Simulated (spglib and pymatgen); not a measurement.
**Ti2AlN structure problem**

An unreduced description of a crystal follows.

```
CELL_PARAMETERS angstrom
      1.87736    -1.62819     4.52396
      0.44392     0.87376    -2.81426
     -1.65040    12.79794     5.29092
ATOMIC_POSITIONS crystal
  Al 0.89518 0.73896 0.98058
  Al 0.72851 0.73896 0.48058
  N  0.31184 0.23896 0.73058
  N  0.81184 0.23896 0.23058
  Ti 0.39267 0.06728 0.14474
  Ti 0.06435 0.41064 0.81642
  Ti 0.23102 0.41064 0.31642
  Ti 0.55934 0.06728 0.64474
```

### Question
What is the symmetry of this crystal? Give space group, standard cell and sites.

### Answer
Hexagonal, point group 6/mmm, Pearson symbol hP8; the primitive cell holds 8 atoms. Sites, in one of the equivalent choices of origin:

Space group P6₃/mmc (No. 194); a = b = 2.9800 Å, c = 13.6244 Å, α = β = 90.00°, γ = 120.00°

```json
[
 {"atom": "Ti", "site": "4f", "symmetry": "3m.", "x": "0.3333", "y": "0.6667", "z": "0.0858"},
 {"atom": "Al", "site": "2d", "symmetry": "-6m2", "x": "0.6667", "y": "0.3333", "z": "0.2500"},
 {"atom": "N", "site": "2a", "symmetry": "-3m.", "x": "0.0000", "y": "0.0000", "z": "0.0000"}
]
```

Coordinates from mp-4978 of the Materials Project (computed, not measured). Worked out with spglib and pymatgen to 0.01 Å.
